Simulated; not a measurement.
Consider the following.

Ta2O5:
```xyz
7
Lattice="3.6693 0.0000 0.0000 0.0000 3.8579 0.0000 0.0000 0.0000 6.4315" Properties=species:S:1:pos:R:3 pbc="T T T"
Ta     1.8346     0.0000     3.2158
Ta     0.0000     0.0000     0.0000
O      1.8346     1.9290     3.2158
O      0.0000     0.0000     4.3686
O      0.0000     0.0000     2.0629
O      0.0000     1.9290     0.0000
O      1.8346     0.0000     0.0000
```

This is the PBEsol-relaxed structure. Tensor components refer to the Cartesian frame of this cell.

Q: All from the unnamed program at the PBEsol level (PAW), unless another level is named. Predict the electronic dielectric constant ε∞ (DFPT).

A: 6.92 (xx), 7.68 (yy), 5.25 (zz).

Q: What about the Born charges (a third of the trace)?

A: Ta +8.57 to +8.61, O -3.70 to -3.24 e.

Space group Pmmm. The workflow started from a Materials Project entry (that database holds measured and hypothetical structures alike); the Crystallography Open Database copy checked does not list it. COD files the formula under space group No. 49, so this cell is another polymorph or a model. Whether it is the stable phase at ambient conditions was not checked. The cell was relaxed with PBEsol under the symmetry of its start. At this level the phase is dynamically unstable (imaginary phonons). The run is not spin-polarised. Scalar-relativistic: spin–orbit coupling is off unless named, which matters more the heavier the elements.

Potentials: the earlier of the program's two PAW sets. The files were generated under PBE; for other functionals the program regenerates the frozen cores, and for LDA and PBEsol the local potential too.
